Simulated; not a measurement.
# WC-type PaB

Method: r²SCAN, scalar-relativistic; collinear spin; PAW, 500 eV, Γ-centred 10×10×12 mesh, 0.05 eV Gaussian smearing. The datasets are the program's generated set soft_2.

```
Pa B
1.0
     3.70975    0.00000    0.00000
    -1.85487    3.21274    0.00000
     0.00000    0.00000    2.95846
Pa B
1 1
Direct
  0.00000 0.00000 0.00000
  0.66667 0.33333 0.50000
```

The start was a prototype's sites filled with these elements, not a measured cell.

Magnetic state: non-magnetic, site spin moments none.

The run above is the reference. The same cell was run again with other input settings; several of them aren't fit for production, so the rows show the settings' effect and aren't properties of the material.

```tsv
keys changed	outcome	ΔE (meV/atom)	P (GPa)	gap on the mesh (eV)	cell moment (μB)	largest force component (eV/Å)	SCF iterations	rough core-seconds	new warnings
none (reference)	converged	0.0	0.0	metal	0.00	0.000	–	–	–
scf.eigensolver.kind: "davidson"; basis.precision: "f64"; hamiltonian.dispersion: "d3bj"	converged	–	-1.7	metal	0.00	0.000	20	60	dispersion damping borrowed
basis.ecutwfc: 500 → "350 eV"; scf.occupations.method: "gaussian" → "cold"; scf.occupations.width: 0.05 → 0.005; scf.eigensolver.kind: "davidson"	converged	8.9	0.0	metal	0.09	0.000	23	40	cutoff below recommended; filled band counts differ across k points
basis.xc_grid: 4; scf.mixing.preconditioner: "none"; accuracy: "high"	converged	0.0	0.0	metal	0.00	0.000	22	60	–
```

ΔE is the energy with the smearing extrapolated to zero. It is left out where the change alters the Hamiltonian or the spin treatment. The varied runs start from atomic densities (corrected by the program's trained start where that serves), with the default search for lower states unless a row changes it.

Task: What happens with these changes: hamiltonian.hubbard: {"sites": [{"species": "Pa", "l": "f", "u_eff": 1.0}], "double_counting": "fll"}?

Result: outcome converged, P (GPa) 1.6, gap on the mesh (eV) metal, cell moment (μB) 0.03, largest force component (eV/Å) 0.000, SCF iterations 30, rough core-seconds 120, new warnings filled band counts differ across k points.

Task: What happens with these changes: basis.ecutrho_ratio: 4 → 8; kpoints.mp_grid.grid: [10, 10, 12] → [8, 8, 10]?

Result: outcome converged, ΔE (meV/atom) -6.4, P (GPa) 0.1, gap on the mesh (eV) metal, cell moment (μB) 0.00, largest force component (eV/Å) 0.000, SCF iterations 17, rough core-seconds 40.

The pair part of a dispersion correction pulls inward (a three-body part mostly pushes out), and in metals and ionic crystals with large ions it often overbinds.

1 further run (cut off, refused for memory, with changed atoms or starts, or in doubt) is left out.

Of the reference: For elements this heavy, spin–orbit coupling would shift levels and gaps; it isn't included here. The run wasn't fully tested for a lower electronic state.

Hardware for the timed runs behind this: 2 threads of Arm Neoverse V2. The hosts were shared, and the program was a development build.
